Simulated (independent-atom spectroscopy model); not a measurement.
## La₄MgMo₂O₁₂: ion backscattering

Material: La₄MgMo₂O₁₂, density 5.963 g/cm³ (from a DFT-relaxed cell). Simulated ion backscattering from a thin film (Rutherford cross sections with L'Ecuyer screening, mean atomic weights, no energy loss or resonances); ideal resolution, and atoms about as light as the ion give no peak.

Input settings:

```yaml
task: "rbs"
elements: ["La", "Mg", "Mo", "O"]
counts: [4, 1, 2, 12]
density: 5.963   # g/cm^3
ion: "He"
ion_energy: 1.5   # MeV
scattering_angle: 165   # deg
```

Conditions: 1.5 MeV ⁴He ions, scattering angle 165°.

```tsv
energy (keV)	assignment	relative intensity	kinematic factor	cross section (b/sr)
549	O	5.3	0.3659	0.134
780	Mg	1.1	0.5202	0.325
1273	Mo	27.2	0.8486	4.15
1339	La	100.0	0.8929	7.62
```
